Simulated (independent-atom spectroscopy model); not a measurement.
Calculated thin-foil intensities (RBEB ionisation, xraylib yields and rates) for an ideal detector. Only a fixed set of main lines is modelled (Kα, Kβ; from Sc Lℓ, Lη, Lα, Lβ1-4,6,15, Lγ1-3; from Gd Mα and Mβ, which are rough), and Siegbahn partners within 80 eV are merged at their weighted mean. Lines under 0.5 % are left out. Conditions: 200 keV beam, spectrum up to 20 keV.

Question: Every element of the compound shows at least one peak. Which elements are present, and in what ratio?

```tsv
energy (keV)	relative intensity
0.446	9.0
0.454	3.0
0.511	35.7
0.518	12.5
0.590	3.1
1.740	52.5
1.836	1.5
2.016	3.8
2.120	1.1
2.293	100.0
2.395	36.0
2.458	0.65
2.467	8.0
2.518	3.4
2.623	1.2
2.831	1.2
4.950	95.1
5.427	12.5
17.374	15.1
17.479	28.8
19.601	7.4
19.965	1.1
```

In this model the signal per atom, relative to the largest, is 0.951 for the peak at 4.950, 0.787 for the peak at 1.740, 1.00 for the peak at 2.293.

Answer: V₃Si₂Mo₃. Assignments: 0.446 V Lℓ, 0.454 V Lη, 0.511 V Lα1,2, 0.518 V Lβ1, 0.590 V Lβ3,4, 1.740 Si Kα1,2, 1.836 Si Kβ1,3, 2.016 Mo Lℓ, 2.120 Mo Lη, 2.293 Mo Lα1,2, 2.395 Mo Lβ1, 2.458 Mo Lβ6, 2.467 Mo Lβ3,4, 2.518 Mo Lβ2,15, 2.623 Mo Lγ1, 2.831 Mo Lγ2,3, 4.950 V Kα1,2, 5.427 V Kβ1,3, 17.374 Mo Kα2, 17.479 Mo Kα1, 19.601 Mo Kβ1,3, 19.965 Mo Kβ2. Intensity over signal per atom gives V 95.1/0.951 ≈ 100, Si 52.5/0.787 ≈ 67, Mo 100.0/1.00 ≈ 100, in the ratio 3 : 2 : 3.
